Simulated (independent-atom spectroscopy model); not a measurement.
Simulated: angle-resolved photoelectron peak ratio of a uniform film on a substrate, with effective attenuation lengths from TPP-2M inelastic mean free paths (nominal band gaps) corrected for elastic scattering by the single-scattering albedo, Dirac-Hartree-Slater cross sections, magic-angle geometry in the dipole approximation. Angles are from the surface normal. Film Bi₂Se₃ (6.63 g/cm³) on SiO₂ (2.2 g/cm³), photon energy 1486.7 eV, peaks Bi 4f7/2 (film) and O 1s (substrate).

Attenuation lengths: 2.26 nm for the film peak in the film, 1.73 nm for the substrate peak in the film and 2.59 nm in the substrate.

Q: The model is R = R∞·[1 − exp(−d/(L_f cos θ))]/exp(−d/(L_s cos θ)), with L_f and L_s the lengths of the film and substrate peaks in the film, and R∞ = 1.139 the ratio of the two bulk signals. How thick is the film?

```csv
emission angle (°),film/substrate ratio
0,29.9
10,31.6
20,37.6
30,51.7
40,87.1
45,126
50,205
```

A: d = 5.8 nm. At normal emission 1 − exp(−d/L_f) = 0.923 and exp(−d/L_s) = 0.0351, which gives R ≈ 29.9.
